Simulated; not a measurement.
Input, command and steps of a relaxation.

```yaml
crystal:
  lattice:
    - [0.0, 3.780806, 3.780806]
    - [3.780806, 0.0, 3.780806]
    - [3.780806, 3.780806, 0.0]
  atoms:
    - { symbol: Hf, position: [0.75, 0.75, 0.75] }
    - { symbol: Ti, position: [0.0, 0.0, 0.0] }
    - { symbol: W, position: [0.37496433, 0.37496433, 0.37496433] }
    - { symbol: W, position: [0.875107, 0.37496433, 0.37496433] }
    - { symbol: W, position: [0.37496433, 0.37496433, 0.875107] }
    - { symbol: W, position: [0.37496433, 0.875107, 0.37496433] }
basis:
  ecutwfc: 420
kpoints:
  mp_grid: { grid: [8, 8, 8] }
hamiltonian:
  xc: pbe
scf:
  occupations: { method: gaussian, width: 0.1 }
output:
  forces: true
  stress: true
  eigenvalues: true
relax:
  adjacent_minimum: "off"
  f_tol: 0.005
  max_steps: 80
  cell: { stress_tol: 0.05 }
```

```bash
dft run input.yaml --threads 1 --pin off --max-ram 2560MiB --backend cpu --events-out ev --progress --plain --runs-dir out
```

These are results of an electronic-structure code, DFT PBE, scalar-relativistic, plane waves, PAW, not measurements.

Of 4 frames 3 are shown, positions in Å and forces in eV/Å; the SCF threshold varies from step to step. Steps run on the plane waves of an earlier cell, with a Pulay correction in the pressure. The basis is chosen afresh for the last frame, the zero of the energies, and at times for earlier ones too; energy and pressure step there, also at an unchanged geometry. The mark taken_back stands on steps that the optimiser undid.

```xyz
6
Lattice="0.0000 3.7808 3.7808 3.7808 0.0000 3.7808 3.7808 3.7808 0.0000" Properties=species:S:1:pos:R:3:forces:R:3 pbc="T T T" step=1 free_energy_over_end_meV_per_atom=0.31 pressure_GPa=-1.07
Hf    5.6712    5.6712    5.6712    0.0000    0.0000    0.0000
Ti    0.0000    0.0000    0.0000    0.0000    0.0000    0.0000
W     2.8353    2.8353    2.8353   -0.0114   -0.0114   -0.0114
W     2.8353    4.7263    4.7263   -0.0114    0.0114    0.0114
W     4.7263    4.7263    2.8353    0.0114    0.0114   -0.0114
W     4.7263    2.8353    4.7263    0.0114   -0.0114    0.0114
6
Lattice="0.0000 3.7611 3.7611 3.7611 0.0000 3.7611 3.7611 3.7611 0.0000" Properties=species:S:1:pos:R:3:forces:R:3 pbc="T T T" step=2 free_energy_over_end_meV_per_atom=1.28 pressure_GPa=2.34 taken_back
Hf    5.6417    5.6417    5.6417    0.0000    0.0000    0.0000
Ti    0.0000    0.0000    0.0000    0.0000    0.0000    0.0000
W     2.8201    2.8201    2.8201    0.0148    0.0148    0.0148
W     2.8201    4.7022    4.7022    0.0148   -0.0148   -0.0148
W     4.7022    4.7022    2.8201   -0.0148   -0.0148    0.0148
W     4.7022    2.8201    4.7022   -0.0148    0.0148   -0.0148
6
Lattice="0.0000 3.7746 3.7746 3.7746 0.0000 3.7746 3.7746 3.7746 0.0000" Properties=species:S:1:pos:R:3:forces:R:3 pbc="T T T" step=4 free_energy_over_end_meV_per_atom=0.00 pressure_GPa=-0.01
Hf    5.6618    5.6618    5.6618    0.0000    0.0000    0.0000
Ti    0.0000    0.0000    0.0000    0.0000    0.0000    0.0000
W     2.8304    2.8304    2.8304   -0.0017   -0.0017   -0.0017
W     2.8304    4.7187    4.7187   -0.0017    0.0017    0.0017
W     4.7187    4.7187    2.8304    0.0017    0.0017   -0.0017
W     4.7187    2.8304    4.7187    0.0017   -0.0017    0.0017
```

The run took 89 s on 1 thread of Arm Neoverse V1 (shared host), peak memory 0.46 GiB.

Spin–orbit coupling is left out, which can shift energies with elements as heavy as these.